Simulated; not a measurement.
Phonons of a relaxed structure of Nb by density-functional perturbation theory (low response-accuracy setting, no LO–TO term) at Γ and zone-boundary points with q components 0 or ½ of the primitive reciprocal vectors. Level of theory: PBEsol (plane waves to 420 eV, PAW, scalar-relativistic). Γ-centred k-mesh 20×20×20, Fermi–Dirac smearing 0.05 eV. The values are rounded to 5 cm⁻¹; in metals and narrow-gap cells they move by 10 % and more with mesh and smearing.

```
CELL_PARAMETERS angstrom
     -1.63557     1.63557     1.63557
      1.63557    -1.63557     1.63557
      1.63557     1.63557    -1.63557
ATOMIC_POSITIONS crystal
  Nb 0.00000 0.00000 0.00000
```

Space group Im-3m (No. 229), bcc (W type).

Q: Are there soft modes? Where, and how strong?

A: No instability shows at these points (nothing beyond 15i cm⁻¹, the threshold used here). Other wavevectors were not sampled, so this does not prove stability.

Q: Give the phonon wavenumbers.

A: 
```
q            wavenumbers (cm⁻¹; i marks imaginary)
-----------  -------------------------------------
Γ                                           0 (×3)
N (½, 0, 0)                          140, 170, 185
H (½, ½, ½)                               220 (×3)
```

No spin polarisation in the result.
